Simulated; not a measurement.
# Zr, first-principles data

Zr:
```
CELL_PARAMETERS angstrom
      4.97198     0.00000     0.00000
     -2.48599     4.30586     0.00000
      0.00000     0.00000     3.10861
ATOMIC_POSITIONS crystal
  Zr 0.00000 0.00000 0.50000
  Zr 0.33333 0.66667 0.00000
  Zr 0.66667 0.33333 0.00000
```

Space group P6/mmm (No. 191); conventional cell a = b = 4.972 Å, c = 3.109 Å, α = β = 90.00°, γ = 120.00°.

Method: plane-wave PAW PBE+D3(BJ). Geometry: relaxed at this level of theory. Other levels are named where they apply.

**Cell and energy**

```json
{
 "volume_per_atom": "22.18 Å³",
 "density": "6.83 g/cm³"
}
```

**Electronic structure**

```json
{
  "electronic_character": "metallic (no gap)",
  "Density of states at the Fermi level": "0.90 states/eV per atom (mean over ±0.08 eV)"
}
```

This is a known high-pressure phase of the composition, computed here at zero pressure and temperature. The PBE+D3(BJ) relaxation kept the symmetry of its start; whether a distortion lowers the energy is not shown. The run is not spin-polarised. The pairwise dispersion correction was not fitted to metals. Axis ratios of metals converge slowly with the k-mesh, so a and c are less sure than the volume. Spin–orbit coupling is left out wherever it is not named.

Potentials: the earlier of the program's two PAW sets.
